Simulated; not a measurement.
Unnamed-code input:

Unnamed-code input:
```yaml
crystal:
  lattice:
    - [3.7798308675, 0.0, 0.0]
    - [0.0, 3.7798308675, 0.0]
    - [0.0, 0.0, 3.7798308675]
  atoms:
    - { symbol: Mg, position: [0.0, 0.0, 0.0] }
    - { symbol: Cu, position: [0.5, 0.5, 0.0] }
    - { symbol: Cu, position: [0.5, 0.0, 0.5] }
    - { symbol: Cu, position: [0.0, 0.5, 0.5] }
    - { symbol: H, position: [0.5, 0.5, 0.5] }
kpoints:
  mp_grid: { grid: [23, 23, 23] }
hamiltonian:
  xc: pbesol
  pseudopotentials: { paw: { folder: ./paw }, kind: paw }
scf:
  occupations: { method: fermi_dirac, width: 0.1 }
elastic: { mode: relaxed_ion, stencil: two_point, amplitude: 0.005, f_tol: 0.0005 }
```

Output (shortened):

```
Pseudopotentials: kind: paw
Pseudopotential: Mg, paw, valence charge 10
Pseudopotential: Cu, paw, valence charge 19
Pseudopotential: H, paw, valence charge 1
Functional definition: PBEsol
Crystal: 5 atoms, lattice volume = 54.003 Å³
Basis set: ecut = 420 eV, 1021 PW (Γ), exchange–correlation on 54×54×54 points (8 copies of the dense FFT grid, shifted against one another)
Bands: 41, of which v1, the nominal top of the filled ones, is band 34 counted from 1 (33 counted from 0)
Symmetry: 48 space group operations
Space group: Pm-3m (ITA 221), of the structure as read, at distance tolerance 3.8e-5 Å
k-points: 364 of 12167
PAW frozen core: Mg, regenerated for the run's functional, and the local potential with it
PAW frozen core: Cu, regenerated for the run's functional, and the local potential with it
Initial density: superposition of atomic densities (chi_scale 0.1, normalization cell, long waves kept (reshape's long-wave potential 0.00 eV rms))
Initial wavefunctions: pseudopotential atomic-orbital guess
Eigensolver: davidson
Functional: x = pbesol(κ = 0.804, μ = 0.12345679012345678), c = pbesol(β = 0.046)
all-band conjugate gradients solve this SCF's bands
SCF 1 converged in 15 iterations: F = -21693.851692 eV  dr2 = 3.92e-15
density extrapolation: transplant  |δρ|_rms = 7.331e-2 e/Å³  SAD shift = 2.047e-2 e/Å³
Crystal: 5 atoms, lattice volume = 53.733 Å³
Symmetry: 16 space group operations
k-points: 936 of 12167
Initial density: handed on by an earlier stage of this run
Initial wavefunctions: those handed on with the density
SCF 2 converged in 13 iterations: F = -21693.850943 eV  dr2 = 7.78e-14
density extrapolation: first-order (α = -2.000)  |δρ|_rms = 7.331e-2 e/Å³  SAD shift = 2.032e-2 e/Å³
Crystal: 5 atoms, lattice volume = 54.273 Å³
Basis set: ecut = 420 eV, 1029 PW (Γ), exchange–correlation on 54×54×54 points (8 copies of the dense FFT grid, shifted against one another)
SCF 3 converged in 11 iterations: F = -21693.851190 eV  dr2 = 1.67e-15
density extrapolation: transplant  |δρ|_rms = 7.331e-2 e/Å³  SAD shift = 1.169e-2 e/Å³
Crystal: 5 atoms, lattice volume = 54.003 Å³
Basis set: ecut = 420 eV, 1025 PW (Γ), exchange–correlation on 54×54×54 points (8 copies of the dense FFT grid, shifted against one another)
Symmetry: 8 space group operations
k-points: 1728 of 12167
SCF 4 converged in 10 iterations: F = -21693.851400 eV  dr2 = 2.67e-14
density extrapolation: first-order (α = -2.000)  |δρ|_rms = 7.331e-2 e/Å³  SAD shift = 1.169e-2 e/Å³
Crystal: 5 atoms, lattice volume = 54.003 Å³
SCF 5 converged in 10 iterations: F = -21693.851400 eV  dr2 = 5.63e-15
SCF converged after 15 iterations
Free energy (F): -21693.851692 eV
Harris-Foulkes:  -21693.851692 eV  (|F-HF|=3.64e-12)
Internal energy: -21693.813400 eV  (E = F + TS)
E sigma→0 (E₀):  -21693.832546 eV
Entropy (-TS):   -0.038292 eV (-7.658 meV/atom)
Fermi energy:    13.754511 eV
--- Per-component energies (eV) ---
  E_band       = -1545.224940
  E_kinetic    = 870.860087
  E_local      = -16185.079693  (includes V_loc(G=0)·N_el)
  E_nonlocal   = 2868.493093
  E_hartree    = 6736.102143
  E_xc         = -242.382201
  E_vxc        = -314.285842  (∫ρ·V_xc dr)
  E_paw        = -5623.898292  (= ΣΔE_a)
  E_vpaw       = -2257.418118  (= ΣTr[D̂ρ^β])
  E_aug_tail   = 0.001251  (compensation charges beyond the density's cutoff)
  E_ewald      = -10118.587258
  E_core_change = 0.677470  (= ΣΔE_core)
  E_smearing   = -0.038292  (= −TS)
  E_closure    = 0.000000  (closes the sum)
  Σ components = -21693.851692   (vs F -21693.851692, Δ=0.00e0)
--- Forces (eV/Å), atoms counted from 1 ---
  atom   1  Mg     0.00000000     0.00000000     0.00000000
  atom   2  Cu     0.00000000     0.00000000     0.00000000
  atom   3  Cu     0.00000000     0.00000000     0.00000000
  atom   4  Cu     0.00000000     0.00000000     0.00000000
  atom   5  H      0.00000000     0.00000000     0.00000000
  max |Σ_I F_I| component: 0.0 eV/Å
--- Stress (GPa, compression-positive) ---
        0.068964       0.000000       0.000000
        0.000000       0.068964       0.000000
        0.000000       0.000000       0.068964
  P = ⅓ Tr σ = 0.0690 GPa (0.690 kbar)
  The stress holds the Pulay correction. Without it, at fixed plane waves, as pw.x and ABINIT print it: P = -0.0315 GPa
  The stress includes an estimate of the error left by incomplete SCF convergence (largest component  0.0000 GPa; it does not cover the PAW one-centre terms).
--- Band table (eV; the first three rows and the last of 364) ---
  k-point 0: bands = ["-99.1488", "-99.1413", "-99.1413", "-61.0145", "-56.7354", "-56.7354", "-56.7354", "-56.6351", "-56.6351", "-56.6351", "-56.6344", "-56.6344", "-56.6344", "-27.9621", "-27.9621", "-27.9621", "2.9094", "7.2778", "9.2772", "9.2772", …
  k-point 1: bands = ["-99.1488", "-99.1413", "-99.1413", "-61.0145", "-56.7354", "-56.7354", "-56.7353", "-56.6352", "-56.6352", "-56.6352", "-56.6345", "-56.6345", "-56.6344", "-27.9621", "-27.9621", "-27.9621", "2.9267", "7.2851", "9.2734", "9.2871", …
  k-point 2: bands = ["-99.1487", "-99.1414", "-99.1413", "-61.0145", "-56.7352", "-56.7352", "-56.7351", "-56.6355", "-56.6352", "-56.6352", "-56.6345", "-56.6345", "-56.6345", "-27.9623", "-27.9621", "-27.9621", "2.9786", "7.3064", "9.2613", "9.3062", …
  k-point 363: bands = ["-99.1439", "-99.1438", "-99.1438", "-61.0143", "-56.7680", "-56.7122", "-56.7122", "-56.6555", "-56.6555", "-56.6555", "-56.6195", "-56.6195", "-56.6195", "-27.9643", "-27.9643", "-27.9643", "6.7385", "8.5797", "8.5797", "8.5857", …
  band table: 41 of 41 bands, residual norms ≤ 1.0e-3 eV
--- Elastic constants: 2 strain directions × 2 members + reference (group order 48) ---
  dense FFT box of the reference and of every strained cell: 27×27×27
  strains applied: 11, 23; error gains: componentwise 1.00 (the most a stress slope's error grows in a printed constant), spectral 1.73 (1 for all six strains …
  C = ∂σ_k/∂η_j (tension-positive GPa; Voigt order 11 22 33 23 13 12):
       148.128    101.502    101.502      0.000      0.000      0.000
       101.502    148.128    101.502      0.000      0.000      0.000
       101.502    101.502    148.128      0.000      0.000      0.000
         0.000      0.000      0.000     69.085      0.000      0.000
         0.000      0.000      0.000      0.000     69.085      0.000
         0.000      0.000      0.000      0.000      0.000     69.085
  reference stress σ⁰ (GPa):     -0.069     -0.069     -0.069      0.000      0.000      0.000
  moduli (Voigt/Reuss/Hill, GPa): K = 117.04/117.04/117.04   G = 50.78/38.70/44.74   E = 119.04   ν = 0.330
  mechanically stable: yes (min eigenvalue of sym C = 46.63 GPa)
  strain η (Voigt 11):  stress-route row diagonal C_11 = 148.13 GPa, energy-path curvature d²(F+E_count+ΔE)/dδ²/Ω₀ = 148.39 GPa
         δ    σ_11 (GPa)             F (eV)   n_scf  n_hpsi   n_pw
    -5.000e-3      -0.8213      -21693.8509429      13  894831   1070   relax 0 steps, max|allowed force component| 0.0 eV/Å
     5.000e-3       0.6600      -21693.8511902      11  855198   1079   relax 0 steps, max|allowed force component| 0.0 eV/Å
  strain η (Voigt 23):  stress-route row diagonal C_44 = 69.09 GPa, energy-path curvature d²(F+E_count+ΔE)/dδ²/Ω₀ = 69.25 GPa
         δ    σ_23 (GPa)             F (eV)   n_scf  n_hpsi   n_pw
    -5.000e-3      -0.3454      -21693.8513999      10  1485650   1076   relax 0 steps, max|allowed force component| 0.0 eV/Å
     5.000e-3       0.3454      -21693.8513999      10  1442767   1076   relax 0 steps, max|allowed force component| 0.0 eV/Å
```

Cost: very roughly 10 core-minutes on shared cores.

The start of the workflow was typed in or built on a structure type; neither database checked (COD, Materials Project) lists it. Its standing as an ambient phase is unchecked. Symmetry was held in the PBEsol relaxation; whether a distortion lowers the energy is not shown. The run is not spin-polarised. As this level gives no gap, shear constants depend on the k-mesh and smearing (Fermi–Dirac, 0.1 eV here).

Potentials: the earlier of the program's two PAW sets. The files were generated under PBE; for other functionals the program regenerates the frozen cores, and for LDA and PBEsol the local potential too.

The unnamed code is a plane-wave DFT program.
